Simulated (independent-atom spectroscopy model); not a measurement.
**SrCl₂: photoelectron survey**

Material: SrCl₂, density 3.109 g/cm³ (from a cell in the Crystallography Open Database). Simulated survey. Each area is atoms × Dirac-Hartree-Slater cross section × dipole angular factor (unpolarised light) × TPP-2M mean free path, with flat transmission and tabulated elemental binding energies, so there are no chemical shifts. The TPP-2M gap parameter is set to 0, which shortens the paths if the solid is an insulator. At this photon energy non-dipole terms are ignored and TPP-2M is extrapolated. Listed are full shells bound by more than 14 eV, with kinetic energy above 150 eV and area above 1 % of the strongest (a doublet is listed only if both partners pass the cuts on binding and kinetic energy, and then whole if its stronger partner passes 1 %); Auger lines and the 2s levels of N, O and F are left out, and shallow levels are bands in real solids.

Input settings:

```yaml
task: "xps"
elements: ["Sr", "Cl"]
counts: [1, 2]
density: 3.109   # g/cm^3
photon_energy: 9251.7   # eV
source_analyser_angle: 60   # deg
valence_electrons: 16
tpp_gap_parameter: 0.0   # eV
```

Conditions: photon energy 9251.7 eV, 60° between source and analyser.

```csv
binding energy (eV),assignment,relative intensity
38.9,Sr 4s,1.7
200.0,Cl 2p3/2,1.3
202.0,Cl 2p1/2,0.67
270.0,Sr 3p3/2,8.3
270.0,Cl 2s,9.0
280.3,Sr 3p1/2,4.6
358.7,Sr 3s,11.4
1940.0,Sr 2p3/2,47.2
2007.0,Sr 2p1/2,26.4
2216.0,Sr 2s,55.4
2822.0,Cl 1s,100.0
```

Problem. How do the shares of the listed intensity compare with the atomic fractions?

Solution. Sr: 58.3 % of the intensity, 33.3 % of the atoms; Cl: 41.7 % of the intensity, 66.7 % of the atoms. Subshell cross sections and mean free paths differ from peak to peak.
